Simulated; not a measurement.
YN:
```
CELL_PARAMETERS angstrom
      0.00000     2.45300     2.45300
      2.45300     0.00000     2.45300
      2.45300     2.45300     0.00000
ATOMIC_POSITIONS crystal
  N  0.00000 0.00000 0.00000
  Y  0.50000 0.50000 0.50000
```

Relaxed with PBE. Special points in fractions of this cell's reciprocal vectors: Γ (0.000, 0.000, 0.000); X (0.500, 0.000, 0.500); U (0.625, 0.250, 0.625); K (0.375, 0.375, 0.750); L (0.500, 0.500, 0.500); W (0.500, 0.250, 0.750).

### Question
List the band energies nearest the valence-band maximum at these points for the unnamed program at the PBE with spin–orbit coupling level (PAW).

### Answer
In eV from the valence-band maximum; about four levels below and three above (degenerate sets whole), none deeper than 8.9 eV; points with the same levels are listed once.

| k | below | above |
|---|---|---|
| Γ | 0.00 0.00 0.00 0.00 | 3.09 3.09 3.09 3.09 |
| X | -0.46 -0.46 -0.37 -0.37 | 0.19 0.19 6.77 6.77 |
| U | -1.62 -1.62 -1.31 -1.31 | 2.43 2.43 6.19 6.19 |
| L | -2.24 -2.24 -2.24 -2.24 | 5.62 5.62 6.27 6.27 |
| W | -1.63 -1.63 -1.50 -1.50 | 3.94 3.94 3.97 3.97 |

Space group Fm-3m (rock salt). The PBE relaxation kept the symmetry of its start. No spin polarisation was allowed.

Potentials: the later of the program's two PAW sets.
